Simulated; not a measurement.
Input file for the program:

Input:
```yaml
crystal:
  lattice:
    - [3.0946331586, 0.0, 0.0]
    - [-1.5473165793, 2.6800309307, 0.0]
    - [0.0, 0.0, 4.4097706447]
  atoms:
    - { symbol: Mg, position: [0.0, 0.0, 0.0] }
    - { symbol: F, position: [0.3333333333, 0.6666666667, 0.2134883171] }
    - { symbol: F, position: [0.6666666667, 0.3333333333, 0.7865116829] }
kpoints:
  mp_grid: { grid: [10, 10, 6] }
basis: { xc_grid: 2 }
hamiltonian:
  xc: pbe
  dispersion: d3bj
  pseudopotentials: { paw: { folder: ./paw }, kind: paw }
scf:
  occupations: { method: gaussian, width: 0.01 }
relax:
  f_tol: 0.01
  max_steps: 60
  cell: { stress_tol: 0.015 }
output: { eigenvalues: true }
```

Output (shortened):

```
Pseudopotential: Mg, paw, valence charge 10
Pseudopotential: F, paw, valence charge 7
Functional definition: PBE
Crystal: 3 atoms, lattice volume = 36.573 Å³
Basis set: ecut = 420 eV, 699 PW (Γ), exchange–correlation on 48×48×60 points (8 copies of the dense FFT grid, shifted against one another)
Bands: 16, of which v1, the nominal top of the filled ones, is band 12 counted from 1 (11 counted from 0)
Symmetry: 12 space group operations
Space group: P-3m1 (ITA 164), of the structure as read, at distance tolerance 3.3e-5 Å
k-points: 72 of 600
SCF iter   1: F=—  HF=-3546.704651 eV  |F-HF|=—  |Δ(HF+E_count)|=         —  Δρ=1.09e-1  dr2=3.36e0  ethr=3.10e-3  ⟨swp⟩=6.1  Hψ=6938  notcnv=0
preconditioner: auto → none
SCF iter   2: F=—  HF=-3545.624718 eV  |F-HF|=—  |Δ(HF+E_count)|=    1.08e0  Δρ=4.64e-2  dr2=5.20e-1  ethr=3.10e-3  ⟨swp⟩=3.5  Hψ=3169  notcnv=0  defer=2
SCF iter   3: F=—  HF=-3545.586396 eV  |F-HF|=—  |Δ(HF+E_count)|=   3.83e-2  Δρ=1.88e-2  dr2=7.13e-2  ethr=2.17e-3  ⟨swp⟩=2.0  Hψ=1943  notcnv=0
SCF iter   4: F=—  HF=-3545.597108 eV  |F-HF|=—  |Δ(HF+E_count)|=   1.07e-2  Δρ=3.77e-3  dr2=3.56e-3  ethr=2.97e-4  ⟨swp⟩=3.0  Hψ=2121  notcnv=0
SCF iter   5: F=—  HF=-3545.600802 eV  |F-HF|=—  |Δ(HF+E_count)|=   3.69e-3  Δρ=4.37e-4  dr2=6.35e-5  ethr=1.48e-5  ⟨swp⟩=3.0  Hψ=2493  notcnv=0
SCF iter   6: F=—  HF=-3545.600849 eV  |F-HF|=—  |Δ(HF+E_count)|=   4.71e-5  Δρ=1.08e-4  dr2=2.71e-6  ethr=2.65e-7  ⟨swp⟩=2.0  Hψ=1872  notcnv=0
SCF iter   7: F=-3545.600853 eV  HF=-3545.600853 eV  |F-HF|=2.90e-9  |Δ(HF+E_count)|=   4.23e-6  Δρ=1.37e-5  dr2=3.54e-8  ethr=4.17e-10  ⟨swp⟩=4.9  Hψ=6922  notcnv=0
SCF 1 converged in 7 iterations: F = -3545.600853 eV  dr2 = 3.54e-8
relax step   1: F+E_penalty+E_count = -3545.60085344 eV  Δ(F+E_penalty+E_count) = +0.000e0 eV  max|allowed force component| = 2.957e-4 eV/Å  Δτ_max = 0.0000 Å  P = +0.011 GPa  Ω = 36.573 Å³  (7 SCF iters, dr2 threshold 1.00e-7 eV, accepted)
Crystal: 3 atoms, lattice volume = 36.573 Å³
iter 1 solved again at ethr=1.09e-7 eV; its pass at ethr=3.10e-3 eV (dr2=2.62e-5 eV) is discarded
SCF iter   1: F=—  HF=-3545.600871 eV  |F-HF|=—  |Δ(HF+E_count)|=         —  Δρ=1.44e-5  dr2=3.59e-8  ethr=1.09e-7  ⟨swp⟩=4.0  Hψ=9929  notcnv=0
preconditioner: auto → none
SCF iter   2: F=—  HF=-3545.600853 eV  |F-HF|=—  |Δ(HF+E_count)|=   1.74e-5  Δρ=5.84e-6  dr2=5.97e-9  ethr=1.50e-10  ⟨swp⟩=2.6  Hψ=2121  notcnv=0
SCF iter   3: F=—  HF=-3545.600853 eV  |F-HF|=—  |Δ(HF+E_count)|=   4.74e-9  Δρ=2.79e-6  dr2=1.12e-9  ethr=2.49e-11  ⟨swp⟩=2.0  Hψ=1722  notcnv=0
SCF iter   4: F=—  HF=-3545.600853 eV  |F-HF|=—  |Δ(HF+E_count)|=   2.14e-9  Δρ=5.67e-7  dr2=7.10e-11  ethr=4.65e-12  ⟨swp⟩=2.0  Hψ=1547  notcnv=0
SCF iter   5: F=—  HF=-3545.600853 eV  |F-HF|=—  |Δ(HF+E_count)|=  1.91e-10  Δρ=1.23e-7  dr2=2.71e-12  ethr=1.00e-12  ⟨swp⟩=2.2  Hψ=1541  notcnv=0
SCF iter   6: F=-3545.600853 eV  HF=-3545.600853 eV  |F-HF|=9.09e-13  |Δ(HF+E_count)|=  6.82e-12  Δρ=3.19e-8  dr2=1.52e-13  ethr=1.00e-12  ⟨swp⟩=5.1  Hψ=4609  notcnv=0
SCF 2 converged in 6 iterations: F = -3545.600853 eV  dr2 = 1.52e-13
relax step   2: F+E_penalty+E_count = -3545.60085345 eV  Δ(F+E_penalty+E_count) = -1.364e-8 eV  max|allowed force component| = 3.616e-4 eV/Å  Δτ_max = 0.0000 Å  P = +0.011 GPa  Ω = 36.573 Å³  stress off target by 1.40e-2 GPa  SCF on the basis re-selected at …
basis re-selected at this cell: Δ(F+E_penalty+E_count) = -1.364e-8 eV, ΔP =  0.000 GPa vs the last step
the relaxation is at rest under the 12 symmetry operations that the run kept from its start: a minimum is not shown …
SCF converged after 6 iterations
Free energy (F): -3545.600853 eV
Harris-Foulkes:  -3545.600853 eV  (|F-HF|=9.09e-13)
Internal energy: -3545.600853 eV  (E = F + TS)
E sigma→0 (E₀):  -3545.600853 eV
Fermi energy:    4.491816 eV
--- Per-component energies (eV) ---
  E_band       = -439.833732
  E_kinetic    = 469.588333
  E_local      = -3066.347214  (includes V_loc(G=0)·N_el)
  E_nonlocal   = 368.922411
  E_hartree    = 1105.899535
  E_xc         = -182.309593
  E_vxc        = -234.004374  (∫ρ·V_xc dr)
  E_paw        = -711.415828  (= ΣΔE_a)
  E_vpaw       = -189.793381  (= ΣTr[D̂ρ^β])
  E_aug_tail   = 0.001438  (compensation charges beyond the density's cutoff)
  E_ewald      = -1529.560445
  E_disp       = -0.379490  (pairwise vdW)
  E_smearing   =  0.000000  (= −TS)
  E_closure    = 0.000000  (closes the sum)
  Σ components = -3545.600853   (vs F -3545.600853, Δ=0.00e0)
  [band-id]    e_kinetic+e_local+e_nonlocal+2·e_hartree+e_vxc+e_vpaw+e_augmentation_tail = -439.833718   (vs E_band -439.833732, Δ=1.37e-5)
--- Forces (eV/Å), atoms counted from 1 ---
  atom   1  Mg     0.00000000     0.00000000     0.00000000
  atom   2  F      0.00000000     0.00000000    -0.00036155
  atom   3  F      0.00000000     0.00000000     0.00036155
  max |Σ_I F_I| component: 1.16e-18 eV/Å
--- Stress (GPa, compression-positive) ---
        0.013978       0.000000       0.000000
        0.000000       0.013978       0.000000
        0.000000       0.000000       0.004181
  P = ⅓ Tr σ = 0.0107 GPa (0.107 kbar)
--- Band table (eV; the first three rows and the last of 72) ---
  k-point 0: bands = ["-69.9464", "-36.7289", "-36.6778", "-36.6778", "-19.4116", "-18.4484", "-1.4585", "-0.2423", "-0.2423", "0.4639", "0.4639", "1.0805", "7.8973", "12.8670", "16.7528", "20.8149"]
  k-point 1: bands = ["-69.9464", "-36.7290", "-36.6778", "-36.6778", "-19.3873", "-18.4767", "-1.3502", "-0.2285", "-0.2285", "0.4497", "0.4497", "0.8741", "8.2425", "12.4693", "17.1660", "20.7850"]
  k-point 2: bands = ["-69.9464", "-36.7291", "-36.6778", "-36.6778", "-19.3336", "-18.5385", "-1.0648", "-0.1990", "-0.1990", "0.4101", "0.4194", "0.4194", "9.1304", "11.5141", "18.1760", "20.7795"]
  k-point 71: bands = ["-69.9423", "-36.7191", "-36.7170", "-36.7082", "-18.7170", "-18.6519", "-1.6371", "-1.5513", "-1.2737", "-0.3374", "0.7061", "0.7718", "14.3133", "15.0719", "15.8045", "15.9331"]
--- Relaxed structure (1 steps of the walk, 1 accepted, 1 SCFs on fresh bases) ---
  F+E_penalty+E_count = -3545.60085345 eV   max|allowed force component| = 3.616e-4 eV/Å   (the final SCF, on the basis selected at the relaxed cell)
  cell:  # Å, volume = 36.5734 Å³
    - [3.094633158576168, 0.0, 0.0]
    - [-1.547316579288084, 2.680030930720639, 0.0]
    - [0.0, 0.0, 4.4097706447]
  atoms:
    - { symbol: Mg, position: [0.0, 0.0, 0.0] }
    - { symbol: F, position: [0.3333333333333333, 0.6666666666666666, 0.21348831710000002] }
    - { symbol: F, position: [0.6666666666666666, 0.3333333333333333, 0.7865116829000001] }
```

Cost: about 5 core-seconds (a rough figure) on shared cores.

The start of the workflow was typed in or built on a structure type; neither database checked (COD, Materials Project) lists it. It is not the phase usual at ambient conditions (space group No. 136). The PBE+D3(BJ) relaxation kept the symmetry of its start; its stability against distortions is not shown here.

Potentials: the earlier of the program's two PAW sets.

The program is a plane-wave DFT code.
